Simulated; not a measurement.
NbAl3:
```cif
data_Al3Nb
_chemical_formula_sum 'Al3 Nb1'
_space_group_name_H-M_alt 'P 1'
_space_group_IT_number 1
_cell_length_a 5.10489
_cell_length_b 5.10489
_cell_length_c 5.10489
_cell_angle_alpha 135.670
_cell_angle_beta 135.670
_cell_angle_gamma 64.491
loop_
_space_group_symop_operation_xyz
  'x, y, z'
loop_
_atom_site_label
_atom_site_type_symbol
_atom_site_fract_x
_atom_site_fract_y
_atom_site_fract_z
_atom_site_occupancy
Al1 Al 0.50000 0.50000 0.00000 1
Al2 Al 0.75000 0.25000 0.50000 1
Al3 Al 0.25000 0.75000 0.50000 1
Nb1 Nb 0.00000 0.00000 0.00000 1
```

Relaxed with PBE.

Task: Which orbitals make up the states near the Fermi level in PBE (plane waves, PAW)?

Result: Within 0.5 eV of the Fermi level: Nb 4d 77 %, Al 3p 20 %. Projections are on Löwdin-orthogonalised atomic valence shells; empty p or d shells of many metals are not among them.

Task: Tabulate the density of states.

Result: States/eV per cell of 4 atoms, in 0.25 eV bins, energy from the Fermi level.

```
E (eV)  total  Al 3p  Nb 4d  Al 3s
------  -----  -----  -----  -----
-7.85    0.74   0.36   0.04   0.27
-7.60    0.85   0.42   0.06   0.30
-7.35    0.90   0.44   0.08   0.31
-7.10    0.94   0.46   0.10   0.31
-6.85    1.13   0.55   0.15   0.36
-6.60    1.28   0.61   0.21   0.39
-6.35    1.03   0.50   0.18   0.31
-6.10    0.90   0.44   0.17   0.26
-5.85    0.90   0.43   0.18   0.25
-5.60    0.95   0.46   0.19   0.25
-5.35    0.99   0.47   0.21   0.25
-5.10    1.29   0.58   0.26   0.38
-4.85    1.55   0.67   0.32   0.46
-4.60    1.37   0.59   0.34   0.36
-4.35    1.32   0.59   0.37   0.30
-4.10    1.27   0.60   0.36   0.25
-3.85    1.22   0.62   0.34   0.21
-3.60    1.27   0.65   0.36   0.19
-3.35    1.98   0.98   0.63   0.28
-3.10    1.74   0.77   0.58   0.32
-2.85    1.82   0.87   0.61   0.26
-2.60    2.13   1.08   0.78   0.21
-2.35    2.45   1.27   0.91   0.19
-2.10    4.19   2.03   1.80   0.24
-1.85    3.31   1.45   1.61   0.17
-1.60    2.95   1.29   1.43   0.15
-1.35    3.28   1.33   1.73   0.13
-1.10    2.81   1.05   1.58   0.10
-0.85    1.75   0.49   1.15   0.06
-0.60    1.38   0.33   0.98   0.03
-0.35    1.19   0.22   0.93   0.01
-0.10    0.92   0.11   0.78   0.01
0.15     0.24   0.07   0.16   0.00
0.40     0.40   0.13   0.25   0.01
0.65     1.27   0.43   0.67   0.08
0.90     2.10   0.70   1.09   0.18
1.15     2.77   0.84   1.45   0.27
1.40     3.52   0.95   2.04   0.27
1.65     4.18   1.09   2.51   0.21
1.90     2.29   0.89   0.86   0.24
2.15     1.77   0.65   0.51   0.31
2.40     1.67   0.55   0.44   0.39
2.65     1.93   0.63   0.53   0.49
2.90     1.63   0.49   0.45   0.48
3.15     2.49   0.57   0.75   0.81
3.40     2.39   0.64   0.63   0.73
3.65     2.58   0.74   0.72   0.72
3.90     2.87   0.92   0.78   0.71
4.15     2.82   1.02   0.67   0.67
4.40     3.15   1.28   0.72   0.59
4.65     2.48   1.14   0.45   0.39
```

Space group I4/mmm. The first step of the workflow began from a Materials Project structure, measured or hypothetical; the Crystallography Open Database copy checked does not list it. With Al and Nb taken as one species the cell has the higher symmetry I4/mmm, so it may be an ordered model of a mixed-site phase. Whether it is the stable phase at ambient conditions was not checked. The cell was relaxed with PBE under the symmetry of its start; its stability against distortions is not shown here. The run is not spin-polarised. Scalar-relativistic: spin–orbit coupling is off unless named, which matters more the heavier the elements.

Potentials: the later of the program's two PAW sets.
